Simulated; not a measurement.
Ba$_{2}$CoNO$_{6}$ in the program, settings compared

The input file (plane waves):

```yaml
crystal:
  lattice:
    - [0.0, 4.020655, 4.020655]
    - [4.020655, 0.0, 4.020655]
    - [4.020655, 4.020655, 0.0]
  atoms:
    - { symbol: Ba, position: [0.25, 0.25, 0.25] }
    - { symbol: Ba, position: [0.75, 0.75, 0.75] }
    - { symbol: Co, position: [0.0, 0.0, 0.0] }
    - { symbol: O, position: [0.738, 0.262, 0.262] }
    - { symbol: O, position: [0.262, 0.738, 0.262] }
    - { symbol: O, position: [0.262, 0.738, 0.738] }
    - { symbol: O, position: [0.738, 0.262, 0.738] }
    - { symbol: O, position: [0.262, 0.262, 0.738] }
    - { symbol: O, position: [0.738, 0.738, 0.262] }
    - { symbol: "N", position: [0.5, 0.5, 0.5] }
  symmetry: { tolerance: 0.0003 }
kpoints:
  mp_grid: { grid: [4, 4, 4], shift: [0, 0, 0] }
magnetization:
  spin_polarized: false
scf:
  occupations: { method: fermi_dirac }
hamiltonian:
  pseudopotentials: { kind: paw }
  xc: r2scan
total_charge: -1
basis:
  ecutwfc: 500
output:
  forces: true
  stress: true
  eigenvalues: true
  write_density: true
  write_potential: true
  elf: true
  volumetric_format: npy
```

Launch command:

```bash
dft run input.yaml --threads 1 --pin off --max-ram 2560MiB --backend cpu --events-out ev --progress --plain --runs-dir out
```

Origin of the cell: a known structure type with other elements, at an estimated volume, so it need not be a known compound.

The smearing width isn't typed, so it takes its default of 0.1 eV.

Output of this run (shortened):

```
SCF iter   1: F=—  HF=-20842.645664 eV  Δρ=2.03e-1  dr2=5.03e1  dr2_τ=1.25e0  defer=2
SCF iter   2: F=—  HF=-20857.226938 eV  Δρ=3.87e-1  dr2=1.41e2  dr2_τ=1.90e0  defer=8  recentre
SCF iter   3: F=—  HF=-20840.127763 eV  Δρ=6.74e-2  dr2=5.01e0  dr2_τ=1.68e-1  defer=22
SCF iter   4: F=—  HF=-20839.977755 eV  Δρ=2.61e-2  dr2=5.73e-1  dr2_τ=1.99e-2  defer=22
SCF iter   5: F=—  HF=-20840.065413 eV  Δρ=2.74e-2  dr2=8.21e-1  dr2_τ=1.53e-2  defer=20
[… 4 lines left out …]
SCF iter  10: F=—  HF=-20840.028944 eV  Δρ=4.91e-4  dr2=2.45e-4  dr2_τ=9.46e-6  defer=17
SCF iter  11: F=—  HF=-20840.028916 eV  Δρ=6.68e-5  dr2=4.82e-6  dr2_τ=2.37e-7  defer=17
SCF iter  12: F=—  HF=-20840.029024 eV  Δρ=3.68e-5  dr2=1.61e-6  dr2_τ=3.89e-8  defer=17
SCF iter  13: F=—  HF=-20840.029024 eV  Δρ=1.76e-5  dr2=3.70e-7  dr2_τ=9.79e-9  defer=17
SCF iter  14: F=-20840.029024 eV  HF=-20840.029024 eV  Δρ=6.20e-7  dr2=6.76e-10  dr2_τ=1.06e-10
SCF 1 converged in 14 iterations: F = -20840.029024 eV  dr2 = 6.76e-10
SCF converged after 14 iterations
Free energy (F): -20840.029024 eV
Harris-Foulkes:  -20840.029024 eV  (|F-HF|=3.67e-10)
Internal energy: -20839.749011 eV  (E = F + TS)
E sigma→0 (E₀):  -20839.889017 eV
Entropy (-TS):   -0.280012 eV (-28.001 meV/atom)
Fermi energy:    8.306092 eV
--- Per-component energies (eV) ---
  E_band       = -458.300906
  E_kinetic    = 1953.398778
  E_local      = -6637.559877  (includes V_loc(G=0)·N_el)
  E_nonlocal   = 906.579945
  E_hartree    = 2647.558668
  E_xc         = -972.592679
  E_vxc        = -1245.485491  (∫ρ·V_xc dr)
  E_paw        = -13106.828503  (= ΣΔE_a)
  E_vpaw       = -805.670379  (= ΣTr[D̂ρ^β])
  E_aug_tail   = 0.005942  (compensation charges beyond the density's cutoff)
  E_vtau       = 75.311194  (kinetic-family band-sum trace: ∫τ·v_τ [+ j·A + Jᵃ·Aᵃ] dr)
  E_ewald      = -5629.935700
  E_core_change = -0.375584  (= ΣΔE_core)
  E_smearing   = -0.280012  (= −TS)
  E_deformation_potential = -18.580805  (in the stress; not in F)
  Σ components = -20840.029024   (vs F -20840.029024, Δ=0.00e0)
--- Forces (eV/Å), atoms counted from 1 ---
[… 5 lines left out …]
  atom   6  O      1.744300     0.000000    -0.000000
  atom   7  O     -0.000000     1.744300    -0.000000
  atom   8  O     -0.000000    -0.000000    -1.744300
  atom   9  O     -0.000000     0.000000     1.744300
  atom  10  N      0.000000    -0.000000     0.000000
  max |Σ_I F_I| component: 8.88e-16 eV/Å
--- Stress (GPa, compression-positive) ---
      -17.528043      -0.000000       0.000000
       -0.000000     -17.528043       0.000000
        0.000000       0.000000     -17.528043
  P = ⅓ Tr σ = -17.5280 GPa (-175.280 kbar)
```

The same input was run again with these changes:

1. `basis.xc_grid` default → 1
2. `scf.occupations.width` default → 0.15; `kpoints.mp_grid.grid` [4, 4, 4] → [3, 3, 3]; `magnetization` { spin_polarized: false } → { spin_polarized: true } (starts: small); typed moments: Ba1 0.2, Ba2 0.2, Co3 0.2, O4 0.2, O5 0.2, O6 0.2, O7 0.2, O8 0.2, O9 0.2, N10 0.2
3. `scf.lower_state_search` default → light
4. `kpoints.mp_grid.grid` [4, 4, 4] → [1, 1, 1]; `total_charge` -1 → 0

```tsv
run	end	SCF iterations	P (GPa)	max force component (eV/Å)	moment (μB)	ΔE(σ→0) (meV/atom)
base	converged	14	–	1.744	–	0
1	converged	14	–	1.745	–	0.12
2	cut by time	43	–	–	–	–
3	converged	14	–	1.744	–	0.00
4	converged	15	5.82	1.296	–	–
```

Energies are compared only where functional, datasets, charge and starting cell are the same.

Not properties of the system: run 4 (too coarse or loose: `kpoints.mp_grid.grid` = [1, 1, 1]).

Caveats of the base run: charged cell with a uniform background, whose pressure depends on convention; no spin polarisation, so a magnetic state may lie lower; the k mesh is coarse if the cell is a metal.

The base run ran for 16 s on 1 thread of Intel(R) Xeon(R) Platinum 8259CL CPU @ 2.50GHz (Skylake/Cascade Lake) (shared host), peak memory 0.95 GiB, from the program's own first density.
